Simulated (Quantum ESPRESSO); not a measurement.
Field gradients of HfO2 from the PAW reconstruction of the field gradient on a scalar-relativistic PBE ground state (a modified build of Quantum ESPRESSO, JTH datasets), 22.5 Ha, k-mesh 5×5×7 through Γ:

```
CELL_PARAMETERS angstrom
      4.86167     0.00000     0.00000
      0.00000     4.86167     0.00000
      0.00000     0.00000     3.14131
ATOMIC_POSITIONS crystal
  Hf 0.00000 0.00000 0.00000
  Hf 0.50000 0.50000 0.50000
  O  0.19624 0.80376 0.50000
  O  0.80376 0.19624 0.50000
  O  0.69624 0.69624 0.00000
  O  0.30376 0.30376 0.00000
```
The cell was made here from a computed Materials Project entry: strained by -2 % along the unique axis and by +1 % across it, atoms relaxed (PBE without dispersion, pw.x of Quantum ESPRESSO, symmetry kept). The parent is HfO2 in P4₂/mnm; whether this form has been observed was not checked. Stability against distortions was not tested. The run has no spin polarisation.

Vzz is the sum of three terms, each taken along its main axis: the smooth valence density, the ions (nucleus and frozen core) with the augmentation charges of all other spheres, and the all-electron minus smooth density in the atom's own sphere. The split hangs on the datasets.  Cores are frozen. Against all-electron runs on small test molecules, this scheme's |Vzz| missed by −2 to +6 % on O. Hf had no test against all-electron runs. Spin–orbit coupling is left out, a limit on Hf.

```tsv
site	smooth valence density	ions and other spheres	own sphere	Vzz (a.u.)
Hf (atoms 1, 2)	-0.129	0.127	?	?
O (atoms 3, 4, 5, 6)	0.281	-0.331	?	?
```

Question: Fill in the missing entries.

Answer: 
- Hf (atoms 1, 2), own sphere: -1.367
- Hf (atoms 1, 2), Vzz (a.u.): -1.369
- O (atoms 3, 4, 5, 6), own sphere: -0.111
- O (atoms 3, 4, 5, 6), Vzz (a.u.): -0.161
